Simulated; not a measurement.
A plane-wave DFT run (scalar-relativistic PAW potentials unless the input names others): input and command.

```yaml
crystal:
  lattice:
    - [-6.5056725182, 0.0, -0.0335089588]
    - [0.0, -3.3580042826, 0.0]
    - [-2.228344123, 0.0, 8.8496352106]
  atoms:
    - { symbol: Ta, position: [0.8874622643, 0.25, 0.6354342457] }
    - { symbol: Ta, position: [0.1125377357, 0.75, 0.3645657543] }
    - { symbol: Ta, position: [0.6832435053, 0.25, 0.0016401247] }
    - { symbol: Ta, position: [0.3167564947, 0.75, 0.9983598753] }
    - { symbol: Se, position: [0.2765483938, 0.25, 0.5146686858] }
    - { symbol: Se, position: [0.7234516062, 0.75, 0.4853313142] }
    - { symbol: Se, position: [0.0218450792, 0.25, 0.1570594435] }
    - { symbol: Se, position: [0.9781549208, 0.75, 0.8429405565] }
    - { symbol: Se, position: [0.5212546522, 0.75, 0.2074916217] }
    - { symbol: Se, position: [0.4787453478, 0.25, 0.7925083783] }
basis:
  ecutwfc: 420
kpoints:
  mp_grid: { grid: [6, 12, 5] }
hamiltonian:
  xc: pbesol
scf:
  occupations: { method: gaussian, width: 0.15 }
  convergence: { dr2_threshold: 1.0e-16 }
  max_iter: 80
output:
  forces: true
  eigenvalues: true
  stress: true
```

```bash
dft run input.yaml --threads 2 --pin off --max-ram 5120MiB --backend cpu --events-out ev --progress --plain --runs-dir out
```

Abridged log:
```
Basis set: ecut = 420 eV, 3787 PW (Γ), exchange–correlation on 90×48×128 points (8 copies of the dense FFT grid, shifted against one another)
Bands: 89, of which v1, the nominal top of the filled ones, is band 74 counted from 1 (73 counted from 0)
Symmetry: 4 space group operations
k-points: 112 of 360
SCF iter   1: F=—  HF=-71779.227687 eV  |F-HF|=—  |Δ(HF+E_count)|=         —  Δρ=4.95e-3  dr2=7.20e-2  ethr=1.77e-3  ⟨swp⟩=5.1  Hψ=37791  notcnv=0
SCF iter   2: F=—  HF=-71779.227883 eV  |F-HF|=—  |Δ(HF+E_count)|=   1.96e-4  Δρ=2.83e-3  dr2=3.65e-2  ethr=4.87e-5  ⟨swp⟩=2.0  Hψ=19743  notcnv=0  defer=157
SCF iter   3: F=—  HF=-71779.218023 eV  |F-HF|=—  |Δ(HF+E_count)|=   9.86e-3  Δρ=4.82e-4  dr2=7.41e-4  ethr=2.46e-5  ⟨swp⟩=2.0  Hψ=17039  notcnv=0  defer=157
SCF iter   4: F=—  HF=-71779.217899 eV  |F-HF|=—  |Δ(HF+E_count)|=   1.24e-4  Δρ=1.08e-4  dr2=3.49e-5  ethr=5.01e-7  ⟨swp⟩=2.0  Hψ=17048  notcnv=0  defer=157
SCF iter   5: F=—  HF=-71779.217923 eV  |F-HF|=—  |Δ(HF+E_count)|=   2.33e-5  Δρ=2.58e-5  dr2=1.41e-6  ethr=2.36e-8  ⟨swp⟩=2.2  Hψ=13087  notcnv=0  defer=157
SCF iter   6: F=—  HF=-71779.218018 eV  |F-HF|=—  |Δ(HF+E_count)|=   9.52e-5  Δρ=9.16e-6  dr2=1.80e-7  ethr=9.51e-10  ⟨swp⟩=2.0  Hψ=14977  notcnv=0  defer=130
SCF iter   7: F=—  HF=-71779.218018 eV  |F-HF|=—  |Δ(HF+E_count)|=   1.47e-9  Δρ=2.97e-6  dr2=1.52e-8  ethr=1.21e-10  ⟨swp⟩=2.0  Hψ=12584  notcnv=0  defer=130
SCF iter   8: F=—  HF=-71779.218018 eV  |F-HF|=—  |Δ(HF+E_count)|=   1.32e-9  Δρ=7.88e-7  dr2=1.10e-9  ethr=1.03e-11  ⟨swp⟩=2.0  Hψ=14797  notcnv=0  defer=130
SCF iter   9: F=—  HF=-71779.218018 eV  |F-HF|=—  |Δ(HF+E_count)|=  4.37e-11  Δρ=2.04e-7  dr2=5.28e-11  ethr=7.43e-13 (applied; sched 1.00e-12)  ⟨swp⟩=2.0  Hψ=12142  notcnv=0  defer=378
SCF iter  10: F=—  HF=-71779.218018 eV  |F-HF|=—  |Δ(HF+E_count)|=    0.00e0  Δρ=6.09e-8  dr2=5.76e-12  ethr=3.56e-14 (applied; sched 1.00e-12)  ⟨swp⟩=2.0  Hψ=15940  notcnv=0  defer=787
SCF iter  11: F=—  HF=-71779.218018 eV  |F-HF|=—  |Δ(HF+E_count)|=    0.00e0  Δρ=1.74e-8  dr2=5.88e-13  ethr=3.89e-15 (applied; sched 1.00e-12)  ⟨swp⟩=2.0  Hψ=15979  notcnv=0  defer=787
SCF iter  12: F=—  HF=-71779.218018 eV  |F-HF|=—  |Δ(HF+E_count)|=    0.00e0  Δρ=4.68e-9  dr2=3.02e-14  ethr=3.98e-16 (applied; sched 1.00e-12)  ⟨swp⟩=2.0  Hψ=14161  notcnv=0  defer=787
SCF iter  13: F=—  HF=-71779.218018 eV  |F-HF|=—  |Δ(HF+E_count)|=  1.46e-11  Δρ=1.13e-9  dr2=3.05e-15  ethr=2.04e-17 (applied; sched 1.00e-12)  ⟨swp⟩=2.0  Hψ=17025  notcnv=0  defer=787
SCF iter  14: F=—  HF=-71779.218018 eV  |F-HF|=—  |Δ(HF+E_count)|=  2.91e-11  Δρ=3.09e-10  dr2=1.18e-16  ethr=2.06e-18 (applied; sched 1.00e-12)  ⟨swp⟩=2.0  Hψ=17038  notcnv=0  defer=787
SCF iter  15: F=-71779.218018 eV  HF=-71779.218018 eV  |F-HF|=0.00e0  |Δ(HF+E_count)|=  1.46e-11  Δρ=8.86e-11  dr2=1.33e-17  ethr=1.00e-12  ⟨swp⟩=6.6  Hψ=26084  notcnv=0
SCF 1 converged in 15 iterations: F = -71779.218018 eV  dr2 = 1.33e-17
SCF converged after 15 iterations
Free energy (F): -71779.218018 eV
Harris-Foulkes:  -71779.218018 eV  (|F-HF|=0.00e0)
Internal energy: -71779.174804 eV  (E = F + TS)
E sigma→0 (E₀):  -71779.196411 eV
Entropy (-TS):   -0.043214 eV (-4.321 meV/atom)
Fermi energy:    14.439835 eV
--- Forces (eV/Å), atoms counted from 1 ---
  atom   1  Ta    -0.00126010     0.00000000     0.01465845
  atom   2  Ta     0.00126010     0.00000000    -0.01465845
  atom   3  Ta    -0.00536529     0.00000000    -0.01013473
  atom   4  Ta     0.00536529     0.00000000     0.01013473
  atom   5  Se    -0.00929423     0.00000000     0.00637097
  atom   6  Se     0.00929423     0.00000000    -0.00637097
  atom   7  Se    -0.00528861     0.00000000     0.00360687
  atom   8  Se     0.00528861     0.00000000    -0.00360687
  atom   9  Se     0.01322998     0.00000000     0.01231826
  atom  10  Se    -0.01322998     0.00000000    -0.01231826
--- Stress (GPa, compression-positive) ---
        0.045206       0.000000       0.043869
        0.000000       0.012538       0.000000
        0.043869       0.000000       0.046091
  P = ⅓ Tr σ = 0.0346 GPa (0.346 kbar)
```

One setting here is needlessly strict: a threshold far tighter than needed (scf.convergence.dr2_threshold: not typed → 1e-16). It leaves the result as it was and can only cost iterations: the run converged in 15 SCF iterations (reference: 7) with an energy at zero smearing within 0.01 meV/atom of the reference's, pressure 0.03 GPa, largest force 0.018 eV/Å, no gap on the mesh. A reference run from the same start on usual settings converged with pressure 0.03 GPa, largest force 0.018 eV/Å, no gap on the mesh.

The run took 73 s on 2 threads of Arm Neoverse V2, with other jobs on the host, peak memory 1.4 GiB.